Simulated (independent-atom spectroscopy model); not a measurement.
# Angle-resolved photoemission from 1.1 nm La on MgO

Simulated: angle-resolved photoelectron peak ratio of a uniform film on a substrate, with effective attenuation lengths from TPP-2M inelastic mean free paths (nominal band gaps) corrected for elastic scattering by the single-scattering albedo, Dirac-Hartree-Slater cross sections, magic-angle geometry in the dipole approximation. Angles are from the surface normal. Film La (5.8 g/cm³) on MgO (3.58 g/cm³), photon energy 1486.7 eV, peaks La 3d5/2 (film) and Mg 1s (substrate).

Attenuation lengths: 1.20 nm for the film peak in the film, 0.538 nm for the substrate peak in the film and 0.545 nm in the substrate.

The ratio is R = R∞·[1 − exp(−d/(L_f cos θ))]/exp(−d/(L_s cos θ)), with L_f and L_s the first two lengths and R∞ = 2.488 the ratio of the bulk signals, which holds the third.

```
emission angle (°)  film/substrate ratio
                 0                  11.5
                10                  12.0
                20                  13.6
                30                  17.2
                40                  25.0
                45                  32.5
                50                  45.3
                55                  69.8
```
